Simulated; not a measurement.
With DFT-r²SCAN with PAW potentials, Ba in the nearly bcc (W type) structure (Fmmm) relaxes to a = 5.075 Å, b = 7.150 Å, c = 7.177 Å.

Electronic character: metallic (no gap).

The cell lies within 0.08 Å of space group Im-3m (bcc (W type)), so the lower symmetry may be a remainder of the relaxation. The cell was relaxed with r²SCAN under the symmetry of its start. Axis ratios of metals converge slowly with the k-mesh, so a and c are less sure than the volume. Scalar-relativistic: spin–orbit coupling is off unless named, which matters more the heavier the elements.

Potentials: the later of the program's two PAW sets.
